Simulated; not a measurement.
Os:
```cif
data_Os2
_chemical_formula_sum 'Os2'
_space_group_name_H-M_alt 'P63/mmc'
_space_group_IT_number 194
_space_group_name_Hall '-P 6c 2c'
_cell_length_a 2.72856
_cell_length_b 2.72856
_cell_length_c 4.30955
_cell_angle_alpha 90.000
_cell_angle_beta 90.000
_cell_angle_gamma 120.000
loop_
_atom_site_label
_atom_site_type_symbol
_atom_site_symmetry_multiplicity
_atom_site_Wyckoff_symbol
_atom_site_fract_x
_atom_site_fract_y
_atom_site_fract_z
_atom_site_occupancy
Os1 Os 2 d 0.66667 0.33333 0.25000 1
```

Relaxed with PBEsol.

Q: Which orbitals make up the states near the Fermi level at the PBEsol level (PAW)?

A: Within 0.5 eV of the Fermi level: Os 5d 93 %. Projections are on Löwdin-orthogonalised atomic valence shells; empty p or d shells of many metals are not among them.

Q: Tabulate the density of states.

A: States/eV per cell of 2 atoms, in 0.25 eV bins, energy from the Fermi level.

| E (eV) | total | Os 5d | Os 6s | Os 5p |
|---|---|---|---|---|
| -7.85 | 0.96 | 0.51 | 0.43 | 0.01 |
| -7.60 | 1.48 | 0.94 | 0.51 | 0.02 |
| -7.35 | 1.54 | 1.05 | 0.46 | 0.02 |
| -7.10 | 1.82 | 1.39 | 0.40 | 0.02 |
| -6.85 | 1.95 | 1.56 | 0.36 | 0.02 |
| -6.60 | 2.31 | 1.98 | 0.30 | 0.02 |
| -6.35 | 1.89 | 1.65 | 0.21 | 0.02 |
| -6.10 | 1.69 | 1.50 | 0.16 | 0.02 |
| -5.85 | 1.28 | 1.13 | 0.12 | 0.02 |
| -5.60 | 2.37 | 2.12 | 0.19 | 0.03 |
| -5.35 | 1.75 | 1.61 | 0.09 | 0.02 |
| -5.10 | 1.81 | 1.69 | 0.07 | 0.02 |
| -4.85 | 2.55 | 2.36 | 0.11 | 0.03 |
| -4.60 | 2.64 | 2.41 | 0.14 | 0.03 |
| -4.35 | 1.76 | 1.59 | 0.10 | 0.02 |
| -4.10 | 0.78 | 0.70 | 0.05 | 0.01 |
| -3.85 | 1.68 | 1.56 | 0.07 | 0.01 |
| -3.60 | 3.52 | 3.27 | 0.15 | 0.03 |
| -3.35 | 2.61 | 2.42 | 0.11 | 0.02 |
| -3.10 | 2.40 | 2.20 | 0.12 | 0.02 |
| -2.85 | 2.76 | 2.55 | 0.14 | 0.02 |
| -2.60 | 2.75 | 2.54 | 0.12 | 0.02 |
| -2.35 | 2.46 | 2.22 | 0.13 | 0.02 |
| -2.10 | 2.90 | 2.58 | 0.16 | 0.02 |
| -1.85 | 2.37 | 2.11 | 0.13 | 0.01 |
| -1.60 | 1.95 | 1.74 | 0.10 | 0.01 |
| -1.35 | 1.50 | 1.32 | 0.08 | 0.01 |
| -1.10 | 1.48 | 1.30 | 0.07 | 0.01 |
| -0.85 | 1.33 | 1.18 | 0.06 | 0.00 |
| -0.60 | 1.29 | 1.16 | 0.04 | 0.00 |
| -0.35 | 1.20 | 1.11 | 0.03 | 0.00 |
| -0.10 | 1.18 | 1.09 | 0.03 | 0.00 |
| 0.15 | 1.19 | 1.11 | 0.03 | 0.00 |
| 0.40 | 1.18 | 1.11 | 0.03 | 0.00 |
| 0.65 | 1.27 | 1.21 | 0.03 | 0.00 |
| 0.90 | 1.39 | 1.32 | 0.04 | 0.00 |
| 1.15 | 1.73 | 1.65 | 0.05 | 0.00 |
| 1.40 | 2.06 | 1.96 | 0.07 | 0.00 |
| 1.65 | 2.27 | 2.15 | 0.08 | 0.00 |
| 1.90 | 2.73 | 2.60 | 0.09 | 0.00 |
| 2.15 | 2.96 | 2.82 | 0.10 | 0.00 |
| 2.40 | 2.82 | 2.67 | 0.10 | 0.00 |
| 2.65 | 1.62 | 1.46 | 0.12 | 0.00 |
| 2.90 | 0.61 | 0.44 | 0.12 | 0.00 |
| 3.15 | 0.59 | 0.38 | 0.14 | 0.00 |
| 3.40 | 0.57 | 0.34 | 0.15 | 0.00 |
| 3.65 | 0.57 | 0.31 | 0.16 | 0.00 |
| 3.90 | 0.56 | 0.28 | 0.17 | 0.00 |
| 4.15 | 0.57 | 0.26 | 0.18 | 0.00 |
| 4.40 | 0.55 | 0.23 | 0.19 | 0.00 |
| 4.65 | 0.53 | 0.20 | 0.19 | 0.00 |

Space group P6_3/mmc (hcp (Mg type)). Symmetry was held in the PBEsol relaxation. The run is not spin-polarised. Scalar-relativistic: spin–orbit coupling is off unless named, which matters more the heavier the elements.

Potentials: the earlier of the program's two PAW sets. The files were generated under PBE; for other functionals the program regenerates the frozen cores, and for LDA and PBEsol the local potential too.
